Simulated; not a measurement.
Input:

Input:
```yaml
crystal:
  lattice:
    - [-1.44, 1.44, 1.44]
    - [1.44, -1.44, 1.44]
    - [1.44, 1.44, -1.44]
  atoms:
    - { symbol: Cr, position: [0.0, 0.0, 0.0], spin: 3.0 }
kpoints:
  mp_grid: { grid: [16, 16, 16] }
basis: { xc_grid: 2 }
hamiltonian:
  xc: pbesol
  pseudopotentials: { kind: paw }
magnetization: { spin_polarized: true }
scf:
  occupations: { method: gaussian, width: 0.1 }
relax:
  f_tol: 0.02
  max_steps: 150
  cell: {}
output: { eigenvalues: true, populations: true }
```

Output (shortened):

```
Pseudopotential: Cr, paw, valence charge 14
Functional definition: PBEsol
Crystal: 1 atoms, lattice volume = 11.944 Å³
Basis set: ecut = 420 eV, 225 PW (Γ), exchange–correlation on 36×36×36 points (8 copies of the dense FFT grid, shifted against one another)
Bands: 13, of which v1, the nominal top of the filled ones, is band 7 counted from 1 (6 counted from 0)
Symmetry: 48 space group operations
Space group: Im-3m (ITA 229), of the structure as read, at distance tolerance 2.3e-5 Å
k-points: 145 of 4096
Starting moments: Σ|m| = 3 μB on 1 of 1 site
Mixer restart at iter 1: flushing history
Mixer restart at iter 3: flushing history
WARN: the starting moments were not kept: the SCF closed with an absolute magnetisation of 3.3e-7 μB, where they sum to 3 μB in size (1 site) …
SCF 1 converged in 11 iterations: F = -3349.153093 eV  dr2 = 4.75e-13
relax step   1: F+E_penalty+E_count = -3349.15309282 eV  Δ(F+E_penalty+E_count) = +0.000e0 eV  max|allowed force component| = 0.000e0 eV/Å  Δτ_max = 0.0000 Å  P = -16.837 GPa  Ω = 11.944 Å³  (11 SCF iters, dr2 threshold 1.00e-7 eV, accepted)
Crystal: 1 atoms, lattice volume = 11.234 Å³
Starting moments: Σ|m| = 3 μB on 1 of 1 site; this step starts from the density that it was given
Mixer restart at iter 4: flushing history
the starting moments were not kept: the SCF closed with an absolute magnetisation of 7.9e-7 μB, where they sum to 3 μB in size (1 site) …
SCF 2 converged in 10 iterations: F = -3349.197150 eV  dr2 = 2.18e-12
relax step   2: F+E_penalty+E_count = -3349.19714975 eV  Δ(F+E_penalty+E_count) = -4.406e-2 eV  max|allowed force component| = 0.000e0 eV/Å  Δτ_max = 0.0000 Å  P = -2.088 GPa  Ω = 11.234 Å³  energy of the carried Pulay correction = +3.831e-4 eV  (10 SCF …
Crystal: 1 atoms, lattice volume = 11.141 Å³
the starting moments were not kept: the SCF closed with an absolute magnetisation of 4.3e-7 μB, where they sum to 3 μB in size (1 site) …
SCF 3 converged in 8 iterations: F = -3349.197747 eV  dr2 = 1.51e-11
relax step   3: F+E_penalty+E_count = -3349.19774684 eV  Δ(F+E_penalty+E_count) = -5.971e-4 eV  max|allowed force component| = 0.000e0 eV/Å  Δτ_max = 0.0000 Å  P = +0.242 GPa  Ω = 11.141 Å³  energy of the carried Pulay correction = +4.354e-4 eV  (8 SCF iters, …
Crystal: 1 atoms, lattice volume = 11.150 Å³
the starting moments were not kept: the SCF closed with an absolute magnetisation of 1.0e-6 μB, where they sum to 3 μB in size (1 site) …
SCF 4 converged in 6 iterations: F = -3349.197749 eV  dr2 = 1.21e-8
relax step   4: F+E_penalty+E_count = -3349.19774861 eV  Δ(F+E_penalty+E_count) = -1.776e-6 eV  max|allowed force component| = 0.000e0 eV/Å  Δτ_max = 0.0000 Å  P = -0.002 GPa  Ω = 11.150 Å³  energy of the carried Pulay correction = +4.300e-4 eV  (6 SCF iters, …
Crystal: 1 atoms, lattice volume = 11.150 Å³
the starting moments were not kept: the SCF closed with an absolute magnetisation of 6.6e-11 μB, where they sum to 3 μB in size (1 site) …
SCF 5 converged in 8 iterations: F = -3349.197411 eV  dr2 = 1.01e-15
relax step   5: F+E_penalty+E_count = -3349.19741112 eV  Δ(F+E_penalty+E_count) = +3.375e-4 eV  max|allowed force component| = 0.000e0 eV/Å  Δτ_max = 0.0000 Å  P = -0.019 GPa  Ω = 11.150 Å³  stress off target by 1.85e-2 GPa  SCF on the basis re-selected at …
the relaxation's final electronic state is not compared with the one that a single-point calculation of its input finds at the relaxed geometry …
SCF converged after 8 iterations
Magnetization: 0.0000 μB (7.0000 up, 7.0000 down)
Absolute magnetization: 0.0000 μB (∫|ρ↑−ρ↓|, with the PAW one-centre terms)
Spin contamination: 0.0000 ħ² per cell (⟨S²⟩ above its minimum at these occupations)
Per-site moments (μB) at R_I (Å): [(4.2937244394060444e-11, 1.005529800153214)]
Free energy (F): -3349.197411 eV
Harris-Foulkes:  -3349.197411 eV  (|F-HF|=4.55e-13)
Internal energy: -3349.193877 eV  (E = F + TS)
E sigma→0 (E₀):  -3349.195644 eV
Entropy (-TS):   -0.003534 eV (-3.534 meV/atom)
Fermi energy:    20.063543 eV
--- Per-component energies (eV) ---
  E_band       = -134.536133
  E_kinetic    = 344.428742
  E_local      = -1143.984402  (includes V_loc(G=0)·N_el)
  E_nonlocal   = 80.063324
  E_hartree    = 501.354810
  E_xc         = -139.655438
  E_vxc        = -178.975070  (∫ρ·V_xc dr)
  E_paw        = -1167.046317  (= ΣΔE_a)
  E_vpaw       = -238.778717  (= ΣTr[D̂ρ^β])
  E_aug_tail   = 0.000369  (compensation charges beyond the density's cutoff)
  E_ewald      = -1824.514964
  E_core_change = 0.160000  (= ΣΔE_core)
  E_smearing   = -0.003534  (= −TS)
  E_closure    =  0.000000  (closes the sum)
  Σ components = -3349.197411   (vs F -3349.197411, Δ=0.00e0)
--- Forces (eV/Å), atoms counted from 1 ---
  atom   1  Cr     0.00000000     0.00000000     0.00000000
  max |Σ_I F_I| component: 0.0 eV/Å
--- Stress (GPa, compression-positive) ---
       -0.018519       0.000000       0.000000
        0.000000      -0.018519       0.000000
        0.000000       0.000000      -0.018519
  P = ⅓ Tr σ = -0.0185 GPa (-0.185 kbar)
--- Band table (eV; the first three rows and the last of 290) ---
  k-point 0 ↑: bands = ["-51.5669", "-22.3856", "-22.3856", "-22.3856", "12.0667", "19.1455", "19.1455", "19.1455", "21.2789", "21.2789", "42.6502", "42.6502", "42.6502"]
  k-point 1 ↑: bands = ["-51.5578", "-22.4271", "-22.3983", "-22.3859", "12.2440", "19.0747", "19.1337", "19.2691", "21.1992", "21.2841", "42.2394", "42.5977", "42.7726"]
  k-point 2 ↑: bands = ["-51.5318", "-22.5444", "-22.4343", "-22.3868", "12.7551", "18.8775", "19.0731", "19.6296", "21.0275", "21.3023", "41.1034", "42.2851", "43.1044"]
  k-point 144 ↓: bands = ["-51.1575", "-23.0972", "-23.0972", "-23.0972", "15.5122", "15.5122", "22.7153", "22.7153", "22.7153", "30.9624", "30.9624", "30.9624", "37.7799"]
--- Relaxed structure (4 steps of the walk, 4 accepted, 1 SCFs on fresh bases) ---
  F+E_penalty+E_count = -3349.19741112 eV   max|allowed force component| = 0.000e0 eV/Å   (the final SCF, on the basis selected at the relaxed cell)
  cell:  # Å, volume = 11.1504 Å³
    - [-1.407376729203997, 1.407376729203997, 1.407376729203997]
    - [1.407376729203997, -1.407376729203997, 1.407376729203997]
    - [1.407376729203997, 1.407376729203997, -1.407376729203997]
  atoms:
    - { symbol: Cr, position: [0.0, 0.0, 0.0] }
--- Löwdin populations: 1 site ---
  site symbol       q [e]    m [muB]
     0     Cr     13.9043     0.0000
  spilling = 0.006834 (of n_electrons = 14.000000)
```

Cost: around 21 core-seconds (rough) on shared cores.

Symmetry was held in the PBEsol relaxation. The workflow began spin-polarised and lost its moments. Textbook magnetic order: a spin-density-wave antiferromagnet, which this one-atom cell cannot hold. Only a ferromagnetic start was tried, so the relaxed volume is that of non-magnetic bcc Cr.

Potentials: the later of the program's two PAW sets.

The program is a plane-wave DFT code.
